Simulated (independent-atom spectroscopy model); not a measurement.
Calculated for a thin film: kinematic factor at the mean atomic weight, Rutherford cross section in the laboratory frame with L'Ecuyer screening, area = atoms × cross section. Energy loss, isotope splitting and nuclear resonances are left out, resolution is ideal, and atoms about as light as the ion give no peak. Conditions: 1.5 MeV ⁴He ions, scattering angle 120°.

Q: Every element of the compound shows at least one peak. Which elements are present, and in what ratio?

```
energy (keV)  relative intensity
         202                 1.4
         695                 3.8
         789                34.7
        1222               100.0
```

In this model the signal per atom, relative to the largest, is 0.00719 for the peak at 202, 0.0766 for the peak at 695, 0.0991 for the peak at 789, 1.00 for the peak at 1222.

A: Li₄Ni₂OF₇. Assignments: 202 Li, 695 O, 789 F, 1222 Ni. Intensity over signal per atom gives Li 1.4/0.00719 ≈ 200, O 3.8/0.0766 ≈ 50, F 34.7/0.0991 ≈ 350, Ni 100.0/1.00 ≈ 100, in the ratio 4 : 1 : 7 : 2.
